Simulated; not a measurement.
Consider the following.

NbAs (NbAs type, space group I4_1md)

```cif
data_As2Nb2
_chemical_formula_sum 'Nb2 As2'
_space_group_name_H-M_alt 'P 1'
_space_group_IT_number 1
_cell_length_a 6.36718
_cell_length_b 6.36718
_cell_length_c 6.36718
_cell_angle_alpha 148.341
_cell_angle_beta 148.341
_cell_angle_gamma 45.382
loop_
_space_group_symop_operation_xyz
  'x, y, z'
loop_
_atom_site_label
_atom_site_type_symbol
_atom_site_fract_x
_atom_site_fract_y
_atom_site_fract_z
_atom_site_occupancy
Nb1 Nb 0.99889 0.99889 0.00000 1
Nb2 Nb 0.74889 0.24889 0.50000 1
As1 As 0.41711 0.41711 0.00000 1
As2 As 0.16711 0.66711 0.50000 1
```

E(V) scan at fixed shape, V₀ the volume above. The atoms relax within the cell's symmetry.

Computed with PBE (plane waves to 420 eV, PAW, scalar-relativistic). k mesh 19×19×19 (Γ-centred), Fermi-Dirac smearing 0.05 eV. Energies are smeared free energies. Compression counts positive. With the shape held, the modulus is that of even scaling; a crystal free to change shape is softer. At this level the bands of NbAs touch or barely overlap. NbAs is run without spin polarisation. NbAs was relaxed with its symmetry unable to fall. Relaxed NbAs has the space group of a phase filed in the COD or a table of measured cells, and wasn't matched to it further. The zero of ΔE is the relaxed starting cell.

The scan covers V/V₀ from 0.840 to 1.160 in 11 points.

Q: What pressure does the cell carry at V/V₀ = 0.840?

A: 41.8 GPa.

Q: What is ΔE at V/V₀ = 1.160?

A: 176 meV/atom.

Q: What is ΔE at V/V₀ = 0.840?

A: 316 meV/atom.

(Under strain, the slope of the energy per volume gives the stress and its curvature an elastic modulus.)
